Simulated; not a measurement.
AlFe$_{3}$Te$_{2}$:
```yaml
crystal:
  lattice:
    - [4.06901, 0.00000, 0.00000]
    - [-2.03451, 3.52387, 0.00000]
    - [0.00000, 0.00000, 36.00000]
  atoms:
    - { symbol: Fe, position: [0.00000, 0.00000, 0.53336] }
    - { symbol: Fe, position: [0.00000, 0.00000, 0.46664] }
    - { symbol: Fe, position: [0.33333, 0.66667, 0.50000] }
    - { symbol: Al, position: [0.66667, 0.33333, 0.50000] }
    - { symbol: Te, position: [0.33333, 0.66667, 0.57002] }
    - { symbol: Te, position: [0.33333, 0.66667, 0.42998] }
```
The run is spin-polarised.
Free-standing layer in the xy plane with vacuum along z and no interaction between images.

Relaxed with PBE.

**Question.** All from PBE in a plane-wave PAW code, unless another level is named. Give the magnetic order.

**Answer.** ferromagnetic.

**Question.** Next, the net moment?

**Answer.** 0.98 μB per atom.

Space group P-6m2 (Fe3GeTe2-type). The layer was typed in or built on a layer type; whether it exists free-standing was not checked. The PBE relaxation kept the symmetry of its start; its stability against distortions is not shown here. The final state is ferromagnetic, chosen from 2 collinear starts compared on coarse meshes (ties went to the first, and starts can fall back to one state), not a proven ground state. No Hubbard U is applied. Scalar-relativistic: spin–orbit coupling is off unless named, which matters more the heavier the elements.

Potentials: the later of the program's two PAW sets.
